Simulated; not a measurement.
Starting cell, Sc3InN (anti-perovskite):

```
Sc3InN
1.0
    4.41593     0.00000     0.00000
    0.00000     4.41593     0.00000
    0.00000     0.00000     4.41593
Sc In N
3 1 1
Direct
  0.50000   0.50000   0.00000
  0.00000   0.50000   0.50000
  0.50000   0.00000   0.50000
  0.00000   0.00000   0.00000
  0.50000   0.50000   0.50000
```

In each cell atom 5 (N, nearest neighbour Sc at 2.208 Å; its periodic images, 4.4 Å or more away, move with it) moves by s·(0.707, 0.707, 0.000) (along Cartesian [110]), the rest being held.

Calculation: PBEsol (plane waves to 420 eV, PAW, scalar-relativistic). k mesh 9×9×9 (Γ-centred), Fermi-Dirac smearing 0.05 eV. The energy includes the smearing's −TS. With partly filled bands, energies and forces of such displacements shift with the k mesh and the smearing. Sc3InN is run without spin polarisation. Sc3InN was relaxed with its symmetry unable to fall. ΔE is measured from the undisplaced structure.

The scan covers s from -0.220 to 0.220 Å in 11 points.

Q: Is the energy the same for equal positive and negative displacements?

A: Even: the same for both signs. With its periodic images moving along, the atom's site symmetry in this cell is m-3m.

Q: What is the force constant k = d²E/ds² of this move at s = 0?

A: 10.8 eV/Å².

(For displaced atoms, the force is minus the slope of the energy, and its curvature is a force constant, which sets phonon frequencies.)
